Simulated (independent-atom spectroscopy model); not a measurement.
## X-ray reflectivity of Bi₂Se₃ / SnO₂ / Nb / ZnSe / Si

Calculated: specular X-ray reflectivity by Parratt recursion with Névot-Croce roughness and Henke factors; no beam divergence or background; θ is the grazing angle of incidence, not 2θ. Photon energy 6930.3 eV; layers from the top.

| layer | density (g/cm³) | thickness (nm) | roughness of its top (nm) |
| --- | --- | --- | --- |
| Bi₂Se₃ | 6.45 | 1.59 | 0.53 |
| SnO₂ | 6.43 | 4.81 | 0.53 |
| Nb | 7.89 | 29.3 | 0.32 |
| ZnSe | 4.53 | 12.8 | 0.26 |
| Si | 2.33 | substrate | 0.84 |

| θ (°) | log₁₀ R |
| --- | --- |
| 0.07 | -0.02 |
| 0.09 | -0.02 |
| 0.11 | -0.03 |
| 0.13 | -0.03 |
| 0.15 | -0.04 |
| 0.17 | -0.04 |
| 0.19 | -0.05 |
| 0.21 | -0.06 |
| 0.23 | -0.06 |
| 0.25 | -0.07 |
| 0.27 | -0.08 |
| 0.29 | -0.09 |
| 0.31 | -0.10 |
| 0.33 | -0.12 |
| 0.35 | -0.14 |
| 0.37 | -0.16 |
| 0.39 | -0.20 |
| 0.41 | -0.26 |
| 0.43 | -0.37 |
| 0.45 | -0.64 |
| 0.47 | -1.15 |
| 0.49 | -1.13 |
| 0.51 | -1.52 |
| 0.53 | -2.37 |
| 0.55 | -1.66 |
| 0.57 | -1.63 |
| 0.59 | -2.11 |
| 0.61 | -2.58 |
| 0.63 | -2.05 |
| 0.65 | -1.87 |
| 0.67 | -1.91 |
| 0.69 | -2.08 |
| 0.71 | -2.35 |
| 0.73 | -2.46 |
| 0.75 | -2.20 |
| 0.77 | -1.99 |
| 0.79 | -1.97 |
| 0.81 | -2.17 |
| 0.83 | -2.64 |
| 0.85 | -2.82 |

The reflectivity stays below one half from 0.43° on. Away from its ends the grid shows 3 minima deeper than 0.02 in log₁₀ R, and log₁₀ R is -2.8 at 0.85°.
